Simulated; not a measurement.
**AcAs2 (fluorite structure)**

Level of theory: DFT, PBEsol, scalar-relativistic, no spin polarisation; plane waves to 600 eV with PAW datasets, Γ-centred 8×8×8 mesh, 0.05 eV Gaussian smearing; PAW files: the program's generated set soft_2.

```
Ac As
1.0
     0.00000    3.73246    3.73246
     3.73246    0.00000    3.73246
     3.73246    3.73246    0.00000
Ac As
1 2
Cartesian
  0.0000 0.0000 0.0000
  1.8662 1.8662 1.8662
  5.5987 5.5987 5.5987
```

This is a trial structure made by placing the elements on a prototype's sites, so it needn't be the stable form.

At this volume the pressure is -5.0 GPa, so the search was stopped short, and this level's equilibrium lies at a smaller volume.

The cell has space group Fm-3m (read at 0.01 Å). In it the stress is -4.95, -4.95, -4.95, 0.00, 0.00, 0.00 GPa and the largest force component 0.000 eV/Å. Each change below starts from this cell, without further relaxation. Stress is in GPa, positive in compression, in the order xx, yy, zz, yz, xz, xy; energies are counted from the cell above and are free energies with the smearing's entropy, which match forces and stress in a metal.

**Question.** What happens when atom 1 (Ac) is moved by 0.20 Å along z?

**Answer.** The energy changes by 66.5 meV per cell, and the force on it along the shift is -0.642 eV/Å (−F/u = 3.21 eV/Å²). Stress: -4.00, -4.00, -5.37, 0.00, 0.00, 0.00.
| atom | Fx (eV/Å) | Fy | Fz |
| --- | --- | --- | --- |
| Ac1 | 0.000 | 0.000 | -0.642 |
| As2 | 0.000 | 0.000 | 0.321 |
| As3 | 0.000 | 0.000 | 0.321 |
In a harmonic crystal the energy would rise by −½F·u = ½ × 3.21 × 0.20² eV = 64.2 meV, close to the run's value; the rest is anharmonic or numerical.

**Question.** What stress follows from an engineering strain of 1 % in zz, atoms carried along?

**Answer.** -5.48, -5.48, -4.76, 0.00, 0.00, 0.00 GPa; the energy changes by 31.5 meV per cell.
The stress across the strain changes more than along it (C12 over C11 with clamped atoms), which a stable cubic crystal can't show: the cell is unstable or the mesh too coarse.
The stress changes with the wrong sign for a stable crystal (a clamped-atom constant of about -18.9 GPa), so the cell is unstable against this strain on this mesh; in a metal a finer mesh can change the sign.

Scalar-relativistic only: spin–orbit splittings of the heavy atoms' levels are missing. The cell is a metal with an odd number of electrons, and spin polarisation wasn't tried.

Cost: 3 timed runs behind this (PBEsol single point; inputs of 3 atoms) took 8.7 to 16 s of wall time each, on 4 threads (processor not recorded). The program was a development build.
